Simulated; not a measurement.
# AlB2-type AcAl2

Method: PBEsol, scalar-relativistic; no spin polarisation; PAW, 600 eV, Γ-centred 8×8×8 mesh, 0.05 eV Gaussian smearing. The datasets are the program's generated set soft_2.

```xyz
3
Lattice="4.5030 0.0000 0.0000 -2.2515 3.8997 0.0000 0.0000 0.0000 4.6094" Properties=species:S:1:pos:R:3 pbc="T T T"
Ac    0.0000    0.0000    0.0000
Al    0.0000    2.5998    2.3047
Al    2.2515    1.2999    2.3047
```

This is a trial structure made by placing the elements on a prototype's sites, so it needn't be the stable form.

The cell above was scaled in volume, and shape and atoms were relaxed at each volume within its symmetry. Energies are counted from the cell above.

The cell is relaxed to zero pressure at this level.

```csv
V (Å³/atom),ΔE (meV/atom),P (GPa)
25.90,8.6,2.6
26.44,?,?
26.98,0.0,0.0
27.52,1.8,-1.1
28.06,7.1,-2.1
```

**Question.** Fill in the withheld row.

**Answer.** ΔE (meV/atom): 2.1, P (GPa): 1.3.

**Question.** What do the points give for the equilibrium volume, the bulk modulus and its pressure derivative (third-order Birch–Murnaghan)?

**Answer.** V0 = 26.99 Å³/atom, B0 = 58 GPa, B0′ isn't fixed: the energies give 4.9, and a fit of the pressures differs by over 0.35.

B0·V0 = 57.8 GPa × 26.99 Å³ = 9.73 eV/atom sets the scale: near the minimum ΔE ≈ ½ B0 V0 x², with x = V/V0 − 1, and a pressure of 0.6 GPa squeezes the volume by about 1 %. At the ends of the curve: x = −4.0 % predicts 7.9 meV/atom and the run gives 8.6; x = +4.0 % predicts 7.7 meV/atom and the run gives 7.1. The curve is steeper than the parabola on the compressed side and flatter on the expanded side: the bulk modulus rises with pressure.

Spin–orbit coupling, which matters for such heavy elements, is left out. The run is a metal.

Wall-clock times with 3 atoms in the input, where recorded: PBEsol fixed-volume relaxation (4 runs), 15 to 17 s each; PBEsol single point, 22 s. They ran on 4 threads (processor not recorded). Launch command: `dft run input.yaml --threads 4 --pin off --max-ram 4096MiB --backend cpu --events-out ev --progress --plain --runs-dir out`. The times give a sense of scale, and aren't a controlled comparison. The program was a development build.
